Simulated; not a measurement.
ZnO:
```yaml
crystal:
  lattice:
    - [0.00000, 2.13247, 2.13247]
    - [2.13247, 0.00000, 2.13247]
    - [2.13247, 2.13247, 0.00000]
  atoms:
    - { symbol: Zn, position: [0.50000, 0.50000, 0.50000] }
    - { symbol: O, position: [0.00000, 0.00000, 0.00000] }
```

x, y and z are the axes in which the lattice vectors are written.

Give the high-frequency dielectric tensor and the Born effective charge tensors of the independent atoms from DFPT, PBEsol (plane waves, PAW).


ε∞:
```
5.45  0.00  0.00
0.00  5.45  0.00
0.00  0.00  5.45
```
Z* of atom 1 (Zn), rows: field, columns: displacement, in e:
```
2.41  0.00  0.00
0.00  2.41  0.00
0.00  0.00  2.41
```
Z* of atom 2 (O), rows: field, columns: displacement, in e:
```
-2.41   0.00   0.00
 0.00  -2.41   0.00
 0.00   0.00  -2.41
```

Space group Fm-3m (rock salt). This is a known high-pressure phase of the composition, computed here at zero pressure and temperature. The cell was relaxed with PBEsol under the symmetry of its start; its stability against distortions is not shown here.

Potentials: the later of the program's two PAW sets.
